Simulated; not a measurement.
With PBE in a plane-wave PAW code, Be5Au in the cubic phase (F-43m; Be on 16e, Au on 4a, Be on 4c) relaxes to a = 6.113 Å. Against the elements it lies at -8.9 kJ/mol of atoms, with no fitted shifts.

Electronic character: metallic (no gap).

An equation-of-state fit gives a bulk modulus of 140 GPa.

The workflow started from an entry of the Crystallography Open Database (COD). Whether it is the stable phase at ambient conditions was not checked. The PBE relaxation kept the symmetry of its start; whether a distortion lowers the energy is not shown. The references are the lowest solids computed at this level, not always the standard phases. Spin–orbit coupling is left out wherever it is not named.

Potentials: the later of the program's two PAW sets.
